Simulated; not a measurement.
BaO (rock salt, Fm-3m), r²SCAN in a plane-wave PAW code: ε∞ = 3.88, cell volume 42.60 Å³. Infrared-active transverse modes:

| ω_TO (cm⁻¹) | oscillator strength S_xx (e²/amu) |
|---|---|
| 103.5 | 0.5128 |

Question: Compute the static dielectric constant.

Answer: Each mode adds (4.921e7/V) S/ω²: 55.29. So ε0 = 59.2.

Question: What LO frequency does the Lyddane–Sachs–Teller relation give?

Answer: ω_LO = ω_TO √(ε0/ε∞) = 404 cm⁻¹.

Symmetry was held in the r²SCAN relaxation; phonons on a q-mesh show no instability. Scalar-relativistic: spin–orbit coupling is off unless named, which matters more the heavier the elements.

Potentials: the later of the program's two PAW sets.
